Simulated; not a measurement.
TiPbO$_{3}$:
```
CELL_PARAMETERS angstrom
      3.83878     0.00000     0.00000
      0.00000     3.83878     0.00000
      0.00000     0.00000     4.78297
ATOMIC_POSITIONS crystal
  Ti 0.50000 0.50000 0.59796
  Pb 0.00000 0.00000 0.15700
  O  0.00000 0.50000 0.48677
  O  0.50000 0.00000 0.48677
  O  0.50000 0.50000 0.96171
```

This is the PBE-relaxed structure.

Task: All from plane-wave PAW PBE, unless another level is named. Predict the hole effective mass.

Result: 0.43, 0.61, 0.99 mₑ (principal values).

Task: And the gap with spin–orbit coupling?

Result: 1.95 eV.

Task: And the smallest direct gap on the standard path?

Result: 2.89 eV.

Task: And the formation energy from the elements (no fitted shifts)?

Result: -2.30 eV/atom.

Task: Predict the valence-band maximum.

Result: at X.

Task: Next, the conduction-band minimum?

Result: at Z.

Space group P4mm. Its axis ratio c/a = 1.25 departs by over 6 % from that of the usual cell of this phase: another minimum, or an error of the functional. Symmetry was held in the PBE relaxation; its stability against distortions is not shown here. The run is not spin-polarised. The references are the lowest solids computed at this level, not always the standard phases (solids in place of the gases). Spin–orbit coupling is left out wherever it is not named.

Potentials: the earlier of the program's two PAW sets.
